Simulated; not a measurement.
# EuH4 (I4/mmm) at 2 levels of theory

One geometry, relaxed with PBE; plane waves with PAW potentials, scalar-relativistic. Collinear spin, ending at 7.0 μB a primitive cell. Gaps are the least over mesh and band path; pressure is positive in compression.

```cif
data_structure
_symmetry_space_group_name_H-M 'P 1'
_symmetry_Int_Tables_number 1
_cell_length_a 4.1470
_cell_length_b 4.1470
_cell_length_c 4.1470
_cell_angle_alpha 123.731
_cell_angle_beta 123.731
_cell_angle_gamma 83.650
_cell_volume 47.27
loop_
_atom_site_label
_atom_site_type_symbol
_atom_site_fract_x
_atom_site_fract_y
_atom_site_fract_z
_atom_site_occupancy
Eu1 Eu 0.00000 0.00000 0.00000 1
H1 H 0.56375 0.56375 0.00000 1
H2 H 0.25000 0.75000 0.50000 1
H3 H 0.75000 0.25000 0.50000 1
H4 H 0.43625 0.43625 0.00000 1
```

```
level  cutoff (eV)    k mesh  gap (eV)  pressure (GPa)  largest moment (μB)
  PBE          420  14×14×14         0             0.0                 6.62
```

Problem. What comes out on the same cell with PBEsol?

Solution.
```csv
level,cutoff (eV),k mesh,gap (eV),pressure (GPa),largest moment (μB)
PBEsol,420,14×14×14,0,-2.8,6.61
```

Spin-orbit coupling matters for the bands of heavy elements and is left out.

The structure comes from a generated guess; another structure or a mixture of phases may lie lower. The 4f shell has no Hubbard U here.

Run times: 3 of the runs behind this (inputs of 5 atoms) needed 56 to 72 s of wall time each, on one thread of Intel Xeon 6975P-C (Granite Rapids). For example: PBE cell relaxation, 59 s; PBEsol single point, 72 s. Each time covers all that its run computed. The hosts were shared with other jobs. The program was a development build.
